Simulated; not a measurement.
Input:

AgPbF6:
```cif
data_AgF6Pb
_chemical_formula_sum 'Ag1 Pb1 F6'
_space_group_name_H-M_alt 'P 1'
_space_group_IT_number 1
_cell_length_a 5.78730
_cell_length_b 5.32230
_cell_length_c 5.19457
_cell_angle_alpha 59.486
_cell_angle_beta 65.818
_cell_angle_gamma 67.545
loop_
_space_group_symop_operation_xyz
  'x, y, z'
loop_
_atom_site_label
_atom_site_type_symbol
_atom_site_fract_x
_atom_site_fract_y
_atom_site_fract_z
_atom_site_occupancy
Ag1 Ag 0.00000 0.00000 0.00000 1
Pb1 Pb 0.50000 0.50000 0.50000 1
F1 F 0.73889 0.10926 0.75372 1
F2 F 0.26111 0.89074 0.24628 1
F3 F 0.25138 0.24279 0.58758 1
F4 F 0.74862 0.75721 0.41242 1
F5 F 0.72750 0.43293 0.11338 1
F6 F 0.27250 0.56707 0.88662 1
```
The run is spin-polarised; directions of the spins, atom by atom: ↓ 0 0 0 0 0 0 0.

This is the r²SCAN-relaxed structure.

All from plane-wave PAW r²SCAN, unless another level is named. Predict the hole effective mass.

1.6, 4.5, 5.4 mₑ (principal values).

Predict the electron effective mass.

1.7, 2.3, 3.6 mₑ (principal values).

And the band gap?

0.79 eV (indirect).

And the direct gap at the k-point of the conduction-band minimum?

1.01 eV.

Space group P-1. The first step of the workflow began from a Materials Project structure, measured or hypothetical; the Crystallography Open Database copy checked does not list it. Entries of such low symmetry are often ordered models of mixed-site phases. Its standing as an ambient phase is unchecked. The r²SCAN relaxation kept the symmetry of its start; whether a distortion lowers the energy is not shown. Magnetic state: ferromagnetic, chosen from 3 collinear starts compared on coarse meshes (ties went to the first, and starts can fall back to one state), not a proven ground state. Other orbital occupations within this spin state were not tried. No Hubbard U is applied. Scalar-relativistic: spin–orbit coupling is off unless named, which matters more the heavier the elements.

Potentials: the later of the program's two PAW sets.
